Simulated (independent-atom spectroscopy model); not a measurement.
Calculated for a thin film: kinematic factor at the mean atomic weight, Rutherford cross section in the laboratory frame with L'Ecuyer screening, area = atoms × cross section. Energy loss, isotope splitting and nuclear resonances are left out, resolution is ideal, and atoms about as light as the ion give no peak. Conditions: 0.2 MeV ¹H ions, scattering angle 160°.

Question: Which composition gives this spectrum?

```tsv
energy (keV)	relative intensity
156.6	4.5
181.4	8.0
195.7	100.0
```

In this model the signal per atom, relative to the largest, is 0.0128 for the peak at 156.6, 0.0800 for the peak at 181.4, 1.00 for the peak at 195.7.

A. Ca₂Ta₃O₇
B. Ca₃Ta₂O₈
C. Ca₂Ta₂O₇
D. Ca₄Ta₂O₉

Answer: C. Assignments: 156.6 O, 181.4 Ca, 195.7 Ta. Intensity over signal per atom gives O 4.5/0.0128 ≈ 350, Ca 8.0/0.0800 ≈ 100, Ta 100.0/1.00 ≈ 100, in the ratio 7 : 2 : 2.
